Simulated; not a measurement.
Input file for the unnamed code:

Unnamed-code input:
```yaml
crystal:
  lattice:
    - [3.3601069535, 0.0, 0.0]
    - [-1.6800534768, 2.9099379812, 0.0]
    - [0.0, 0.0, 5.5212057848]
  atoms:
    - { symbol: S, position: [0.3333333333, 0.6666666667, 0.2586699892] }
    - { symbol: S, position: [0.6666666667, 0.3333333333, 0.7413300108] }
    - { symbol: Ti, position: [0.0, 0.0, 0.0] }
kpoints:
  mp_grid: { grid: [14, 14, 8] }
  band_path:
    path:
      - [[0.0, 0.0, 0.0], [0.5, 0.0, 0.0], [0.3333333333, 0.3333333333, 0.0], [0.0, 0.0, 0.0], [0.0, 0.0, 0.5], [0.5, 0.0, 0.5], [0.3333333333, 0.3333333333, 0.5], [0.0, 0.0, 0.5]]  # Γ-M-K-Γ-A-L-H-A
      - [[0.5, 0.0, 0.5], [0.5, 0.0, 0.0]]  # L-M
      - [[0.3333333333, 0.3333333333, 0.5], [0.3333333333, 0.3333333333, 0.0]]  # H-K
    npoints: 12
basis: { xc_grid: 2 }
hamiltonian:
  xc: pbe
  dispersion: d3bj
  pseudopotentials: { paw: { folder: ./paw }, kind: paw }
scf:
  n_extra_bands: 8
  convergence: { dr2_threshold: 0.0000000001 }
  occupations: { method: gaussian, width: 0.05 }
checkpoint: { write: metal.run }
output:
  forces: true
  stress: true
  eigenvalues: true
  cutoff_correction: 700 eV
  dos:
    e_range: [-15.0, 12.0]
    de: 0.05
    nscf_kmesh: { grid: [21, 21, 11] }
    projected: { site_lists: { cell: [S, Ti] } }
```

Output (shortened):

```
Pseudopotentials: kind: paw
Pseudopotential: S, paw, valence charge 6
Pseudopotential: Ti, paw, valence charge 12
Functional definition: PBE
Crystal: 3 atoms, lattice volume = 53.985 Å³
Basis set: ecut = 420 eV, 1099 PW (Γ), exchange–correlation on 48×48×80 points (8 copies of the dense FFT grid, shifted against one another)
Bands: 20, of which v1, the nominal top of the filled ones, is band 12 counted from 1 (11 counted from 0)
Symmetry: 12 space group operations
Space group: P-3m1 (ITA 164), of the structure as read, at distance tolerance 3.8e-5 Å
k-points: 168 of 1568
Initial density: superposition of atomic densities (chi_scale 0.1, normalization cell, long waves kept (reshape's long-wave potential 0.05 eV rms))
Initial wavefunctions: pseudopotential atomic-orbital guess
Eigensolver: davidson
Functional: x = pbe(κ = 0.804, μ = 0.2195149727645171), c = pbe(β = 0.06672455060314922)
SCF iter   1: F=—  HF=-4310.606257 eV  |F-HF|=—  |Δ(HF+E_count)|=         —  Δρ=9.23e-2  dr2=1.42e1  ethr=3.10e-3  ⟨swp⟩=6.1  Hψ=18787  notcnv=0
all-band conjugate gradients solve this SCF's bands
preconditioner: auto → Kerker (q_TF=auto, 2.383 Å⁻¹)
SCF iter   2: F=—  HF=-4309.554819 eV  |F-HF|=—  |Δ(HF+E_count)|=    1.05e0  Δρ=5.26e-2  dr2=5.39e0  ethr=3.10e-3  ⟨swp⟩=2.3  Hψ=5343  notcnv=0  defer=505
SCF iter   3: F=—  HF=-4308.858621 eV  |F-HF|=—  |Δ(HF+E_count)|=   6.96e-1  Δρ=1.06e-2  dr2=1.58e-1  ethr=3.10e-3  ⟨swp⟩=2.5  Hψ=4855  notcnv=0  defer=505
SCF iter   4: F=—  HF=-4308.841947 eV  |F-HF|=—  |Δ(HF+E_count)|=   1.67e-2  Δρ=3.58e-3  dr2=8.98e-3  ethr=6.60e-4  ⟨swp⟩=2.2  Hψ=5361  notcnv=0  defer=498
SCF iter   5: F=—  HF=-4308.843007 eV  |F-HF|=—  |Δ(HF+E_count)|=   1.06e-3  Δρ=1.81e-3  dr2=2.54e-3  ethr=3.74e-5  ⟨swp⟩=2.1  Hψ=4728  notcnv=0  defer=498
SCF iter   6: F=—  HF=-4308.843445 eV  |F-HF|=—  |Δ(HF+E_count)|=   4.38e-4  Δρ=5.49e-4  dr2=2.56e-4  ethr=1.06e-5  ⟨swp⟩=2.2  Hψ=4061  notcnv=0  defer=498
SCF iter   7: F=—  HF=-4308.843483 eV  |F-HF|=—  |Δ(HF+E_count)|=   3.77e-5  Δρ=1.30e-4  dr2=1.29e-5  ethr=1.07e-6  ⟨swp⟩=2.4  Hψ=3803  notcnv=0  defer=498
SCF iter   8: F=—  HF=-4308.843457 eV  |F-HF|=—  |Δ(HF+E_count)|=   2.60e-5  Δρ=2.04e-5  dr2=2.50e-7  ethr=5.38e-8  ⟨swp⟩=2.4  Hψ=4494  notcnv=0  defer=498
SCF iter  11: F=-4308.843457 eV  HF=-4308.843457 eV  |F-HF|=4.09e-11  |Δ(HF+E_count)|=  5.82e-10  Δρ=2.63e-7  dr2=2.61e-11  ethr=1.00e-12  ⟨swp⟩=11.4  Hψ=21055  notcnv=0
SCF 1 converged in 11 iterations: F = -4308.843457 eV  dr2 = 2.61e-11
NSCF: frozen V_eff on 111 k-points
NSCF: frozen V_eff on 473 k-points
SCF converged after 11 iterations
Free energy (F): -4308.843457 eV
Harris-Foulkes:  -4308.843457 eV  (|F-HF|=4.09e-11)
Internal energy: -4308.843017 eV  (E = F + TS)
E sigma→0 (E₀):  -4308.843237 eV
Entropy (-TS):   -0.000439 eV (-0.146 meV/atom)
Estimated correction to a cutoff of 700 eV: -0.003813 eV
Fermi energy:    8.647518 eV
--- Per-component energies (eV) ---
  E_band       = -195.431124
  E_kinetic    = 491.792026
  E_local      = -1542.705818  (includes V_loc(G=0)·N_el)
  E_nonlocal   = 128.243518
  E_hartree    = 615.189939
  E_xc         = -294.962226
  E_vxc        = -312.217662  (∫ρ·V_xc dr)
  E_paw        = -2257.972157  (= ΣΔE_a)
  E_vpaw       = -190.923056  (= ΣTr[D̂ρ^β])
  E_aug_tail   = -0.000072  (compensation charges beyond the density's cutoff)
  E_ewald      = -1447.198393
  E_disp       = -1.229833  (pairwise vdW)
  E_smearing   = -0.000439  (= −TS)
  E_closure    = 0.000000  (closes the sum)
  Σ components = -4308.843457   (vs F -4308.843457, Δ=0.00e0)
  [band-id]    e_kinetic+e_local+e_nonlocal+2·e_hartree+e_vxc+e_vpaw+e_augmentation_tail = -195.431185   (vs E_band -195.431124, Δ=-6.16e-5)
--- Forces (eV/Å), atoms counted from 1 ---
  atom   1  S      0.00000000     0.00000000     0.00004558
  atom   2  S      0.00000000     0.00000000    -0.00004558
  atom   3  Ti     0.00000000     0.00000000     0.00000000
  max |Σ_I F_I| component: 0.0 eV/Å
--- Stress (GPa, compression-positive) ---
        0.005024       0.000000       0.000000
        0.000000       0.005024       0.000000
        0.000000       0.000000       0.006005
  P = ⅓ Tr σ = 0.0054 GPa (0.054 kbar)
  The stress holds the Pulay correction. Without it, at fixed plane waves, as pw.x and ABINIT print it: P = -0.0288 GPa
  The stress includes an estimate of the error left by incomplete SCF convergence (largest component 0.0001 GPa).
--- Band table (eV; the first three rows and the last of 168) ---
  k-point 0: bands = ["-48.8680", "-25.1150", "-25.0634", "-25.0634", "-5.3912", "-3.4836", "2.9579", "5.8591", "5.8591", "8.8087", "8.8087", "8.8155", "9.1886", "9.1886", "9.5271", "12.1181", "12.1181", "14.6934", "15.9344", "18.2461"]
  k-point 1: bands = ["-48.8680", "-25.1150", "-25.0633", "-25.0633", "-5.3420", "-3.5802", "3.1383", "5.8684", "5.8684", "8.3248", "8.7679", "8.7679", "9.1856", "9.1856", "9.7935", "12.1811", "12.1811", "14.7600", "16.1575", "18.2619"]
  k-point 2: bands = ["-48.8680", "-25.1151", "-25.0633", "-25.0633", "-5.2005", "-3.8302", "3.6355", "5.8913", "5.8913", "7.4565", "8.6742", "8.6742", "9.1766", "9.1766", "10.0642", "12.3330", "12.3330", "14.9583", "16.6710", "18.2869"]
  k-point 167: bands = ["-48.8514", "-25.1799", "-25.1563", "-25.0803", "-3.3669", "-3.2763", "3.9187", "4.0346", "4.9185", "5.3780", "6.3586", "6.5108", "9.8211", "10.1973", "10.2186", "12.3012", "12.7240", "16.1897", "16.5906", "17.4159"]
  band table: 20 of 20 bands, residual norms ≤ 1.0e-3 eV
```

Cost: around 29 core-seconds (rough) on shared cores.

The cell was relaxed with PBE+D3(BJ) under the symmetry of its start. No spin polarisation was allowed.

Potentials: the earlier of the program's two PAW sets.

The unnamed code is a plane-wave DFT program.
